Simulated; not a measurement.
From formation energies to a reaction energy: Be3H2

Computed with an electronic-structure code, DFT PBE, scalar-relativistic, plane waves, PAW. Settings: cutoff 420 eV, Γ-centred meshes spaced at most about 0.3 Å⁻¹, and about 0.25 Å⁻¹ or finer for metals (2π included), Gaussian smearing. No spin polarisation.

The zero of energy is the elements' standard structures at the same level (H₂ as a molecule); no fitted shifts are applied.

Temperature and zero-point effects are left out. Weakly bound directions are ill-defined at this level, which has no dispersion term (Be3H2 P321). With hydrogen, zero-point motion can shift formation energies by some tens of meV/atom.

A trial structure of Be3H2 (reached from: Pr2O3 type (P321); relaxed: space group P321 (No. 150), a = 3.710 Å, c = 3.600 Å) has a formation energy of 0.462 eV/atom. At its composition the lowest mixture among the elements and 1 reference phase computed alike (others may be missing) consists of these:

```tsv
phase	source	ΔE_f (eV/atom)
Be (solid)	element	0.000
BeH2 (Ibam)	Materials Project	-0.053
```

Question: Write the balanced decomposition and find its energy per atom, per formula unit and per mole of formula units.

Answer: Balancing Be and H gives Be3H2 → 2 Be + BeH2. The left side holds 5 atoms, and the products take 2/5 (Be) and 3/5 (BeH2) of them. The mixture therefore lies at 2/5 × (0.000) + 3/5 × (-0.053) = -0.032 eV/atom. The reaction energy is -0.032 − (0.462) = -0.494 eV/atom. Times 5 atoms that is -2.470 eV per Be3H2, and times 96.485 it is -238 kJ per mole of Be3H2. Decomposition is downhill, so the trial structure is unstable against this mixture.
